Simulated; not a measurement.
# (Si,Sn) mixing in the structure of TiSi

Theory: DFT PBEsol, scalar-relativistic, plane waves, PAW. Run with 420 eV cutoff, 6×6×6 k-mesh, Gaussian smearing of 0.10 eV, no spin polarisation.

The relaxed crystal:

```
Ti Si
1.0
    -3.61076    0.00000    4.12518
    -3.61076    0.00000   -4.12518
     0.00000   -7.58733    0.00000
Ti Si
8 8
Direct
  0.52538 0.47462 0.50000
  0.02538 0.97462 0.50000
  0.52538 0.97462 0.50000
  0.02538 0.47462 0.50000
  0.52538 0.97462 0.00000
  0.02538 0.47462 0.00000
  0.52538 0.47462 0.00000
  0.02538 0.97462 0.00000
  0.77538 0.22462 0.25000
  0.27538 0.72462 0.25000
  0.77538 0.22462 0.75000
  0.27538 0.72462 0.75000
  0.27538 0.22462 0.75000
  0.77538 0.72462 0.75000
  0.27538 0.22462 0.25000
  0.77538 0.72462 0.25000
```

Sn takes some of the 8 Si sites (atoms counted from 1 in the order above); cell and atoms are relaxed within the symmetry of each ordered start. The mixing energy is per mixed site over the two end members in this structure and cell, which needn't be the stable phases, so a gain doesn't show that the mixture is stable. These are small ordered cells, not random alloys.

Give the relaxed cell with Sn on sites 9 11 13 14 15 16.

```xyz
16
Lattice="-3.9801 0.0000 4.5198 -3.9801 0.0000 -4.5198 0.0000 -7.9316 0.0000" Properties=species:S:1:pos:R:3 pbc="T T T"
Ti   -3.9801   -3.9658    0.3324
Ti   -3.9801   -3.9658   -4.3934
Ti   -5.6531   -3.9658   -2.0305
Ti   -2.3070   -3.9658   -2.0305
Ti   -5.6531    0.0000   -2.0305
Ti   -2.3070    0.0000   -2.0305
Ti   -3.9801    0.0000    0.3324
Ti   -3.9801    0.0000   -4.3934
Sn   -3.9801   -1.9829    2.4893
Si   -3.9801   -1.9829   -2.0305
Sn   -3.9801   -5.9487    2.4893
Si   -3.9801   -5.9487   -2.0305
Sn   -1.9900   -5.9487    0.2294
Sn   -5.9701   -5.9487    0.2294
Sn   -1.9900   -1.9829    0.2294
Sn   -5.9701   -1.9829    0.2294
```
Mixing energy 50.2 meV/site, space group Cmmm (65).

Cost: 5 runs of about 65 core-minutes in all, on Arm Neoverse N1 (shared hosts).